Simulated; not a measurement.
Here is the system:

CeTaN$_{3}$:
```
CeTaN3
1.0
    4.01603     0.00000     0.00000
    0.00000     4.01603     0.00000
    0.00000     0.00000     4.01603
Ce Ta N
1 1 3
Direct
  0.00000   0.00000   0.00000
  0.50000   0.50000   0.50000
  0.50000   0.50000   0.00000
  0.50000   0.00000   0.50000
  0.00000   0.50000   0.50000
```

This is the PBEsol-relaxed structure.

All from PBEsol in a plane-wave PAW code, unless another level is named. Give the electronic character.

metallic (no gap).

And the formation energy from the elements (no fitted shifts)?

-1.14 eV/atom.

Give the density of states at the Fermi level.

0.09 states/eV per atom (mean over ±0.08 eV).

And the gap with spin–orbit coupling?

none (metallic).

Space group Pm-3m (cubic perovskite). The start of the workflow was typed in or built on a structure type; neither database checked (COD, Materials Project) lists it. Its standing as an ambient phase is unchecked. The PBEsol relaxation kept the symmetry of its start. At this level the phase is dynamically unstable (imaginary phonons). The workflow began spin-polarised and lost its moments. The 4f shell is in the valence. No Hubbard U is applied. The references are the lowest solids computed at this level, not always the standard phases (solids in place of the gases). Spin–orbit coupling is left out wherever it is not named.

Potentials: the earlier of the program's two PAW sets. The files were generated under PBE; for other functionals the program regenerates the frozen cores, and for LDA and PBEsol the local potential too.
